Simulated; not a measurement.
**Convex hull of Ba–S**

Computed with DFT PBE, scalar-relativistic, plane waves, PAW. All cells share a 420 eV cutoff and Γ-centred k meshes spaced at most about 0.3 Å⁻¹ (about 0.25 or finer for metals, 2π included). No spin polarisation.

Formation energies are uncorrected and refer to the elements' standard structures at the same level.

All energies are static (0 K, no zero-point motion). For metals, differences of a few meV/atom aren't resolved. Kohn–Sham gaps at this level usually fall short of measured ones. A magnetic state wasn't ruled out in cells without spin, among them Ba3S I4/mmm, Ba2S I4_1/amd, Ba3S2 R-3c, Ba3S4 Pm-3m, BaS4 P4/mmm. The reference form of S is held partly by dispersion forces, which this level lacks.

Database cells and invented structures were relaxed alike (other known phases may be missing); the table has the lowest at each composition. The Crystallography Open Database lists cells of BaS3 in space groups or compositions that no row was matched to. With those missing, distances from the hull are lower bounds, and a phase on this hull needn't be on the true one. Materials Project cells can be hypothetical. The lowest database cells of Ba (-0.001) and S (-0.001) lie slightly below the reference, and the hull starts from those values.

| phase | lowest structure | reached from | V (Å³/atom) | ΔE_f (eV/atom) | above hull (eV/atom, at least) | gap on mesh (eV) |
| --- | --- | --- | --- | --- | --- | --- |
| Ba3S | I4/mmm (No. 139) | TiAl3 (D0_22) type (I4/mmm) | 41.5 | -0.400 | 0.667 | 0.00 |
| Ba2S | I4_1/amd (No. 141) | a relaxed cell, shaken at random and relaxed again | 44.4 | -1.322 | 0.100 | 0.00 |
| Ba3S2 | R-3c (No. 167) | anti-corundum type (R-3c) | 39.0 | -1.592 | 0.115 | 0.00 |
| BaS | Fm-3m (No. 225) | a cell as deposited in COD | 33.2 | -2.133 | 0.000 | 2.23 |
| Ba3S4 | Pm-3m (No. 221) | ordered vacancies on the cation sites of rock salt | 36.9 | -1.398 | 0.446 | 0.00 |
| Ba2S3 | I4_1md (No. 109) | a Materials Project cell | 29.5 | -1.668 | 0.060 | 1.56 |
| BaS2 | C2/c (No. 15) | a cell as deposited in COD | 30.0 | -1.459 | 0.000 | 1.55 |
| BaS3 | P-42_1m (No. 113) | a Materials Project cell | 25.5 | -1.089 | 0.005 | 1.42 |
| BaS4 | P4/mmm (No. 123) | ordered vacancies on the cation sites of fluorite | 32.1 | -0.631 | 0.245 | 0.00 |

On the hull of the phases computed: BaS, BaS2. The deepest is BaS at -2.133 eV/atom. Within 10 meV/atom of the hull, too near to call: BaS3.

Ba2S3 in this cell would release 60 meV/atom by parting into 60.0 % BaS2 + 40.0 % BaS (shares of atoms). Ba2S in this cell would release 100 meV/atom by parting into 33.3 % Ba + 66.7 % BaS (shares of atoms). Ba3S2 in this cell would release 115 meV/atom by parting into 20.0 % Ba + 80.0 % BaS (shares of atoms). Some candidate types were left out of the draw beforehand, so a known form may be missing.
